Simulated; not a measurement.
## Relaxing a structure of Si

The start is a generated cell, Si built in the lonsdaleite structure type. A full variable-cell relaxation at zero pressure is run with r2SCAN (plane waves to 500 eV, PAW, scalar-relativistic). The first steps use a 10×10×6 k-mesh.

Input geometry:
```yaml
crystal:
  lattice:
    - [3.63337, 0.00000, 0.00000]
    - [-1.81669, 3.14659, 0.00000]
    - [0.00000, 0.00000, 6.05997]
  atoms:
    - { symbol: Si, position: [0.33333, 0.66667, 0.05995] }
    - { symbol: Si, position: [0.66667, 0.33333, 0.55995] }
    - { symbol: Si, position: [0.66667, 0.33333, 0.94005] }
    - { symbol: Si, position: [0.33333, 0.66667, 0.44005] }
```

**Question.** How large is the pressure on the unrelaxed cell, and of which sign?

**Answer.** +20.4 GPa (positive: the cell is compressed).

**Question.** Which atoms feel the largest initial force, and how large is it?

**Answer.** 0.86 eV/Å, on Si1, Si2, Si3, Si4 (atoms numbered as listed).

**Question.** By how much does the energy per atom fall from start to end?

**Answer.** 0.17 eV/atom.

**Question.** How do the shortest distances between atoms change?

**Answer.** The closest pairs of elements (up to four, under 3.6 Å), start → end: Si–Si 2.22 → 2.35 Å.

**Question.** What band gap does the relaxed structure have at this level?

**Answer.** 0.61 eV, indirect (valence top at Γ, conduction bottom at k = (0, -0.5, 0)) (no spin-orbit coupling).

**Question.** Give the final cell and atomic positions.

**Answer.** 
Space group P6₃/mmc (No. 194); a = b = 3.8321 Å, c = 6.3420 Å, α = β = 90.00°, γ = 120.00°

```tsv
atom	site	symmetry	x	y	z
Si	4f	3m.	0.3333	0.6667	0.0631
```

The space group stays P6₃/mmc (No. 194) (the run could not lower it); the end is AFLOW prototype A_hP4_194_f (as in C), with 4 atoms in the primitive cell. Final values are on a 10×10×5 k-mesh of the relaxed cell. No spin polarisation in the result.

The run could not lose the symmetry of its start; a randomly shaken copy of 8 atoms returns to this structure.

The relaxed structure here is a generated cell of Si: the first start was made by placing the elements on the sites of a structure type, and the end is hexagonal-diamond silicon (Si-IV), a known metastable form. The stable form at ambient conditions is cubic diamond, space group No. 227.
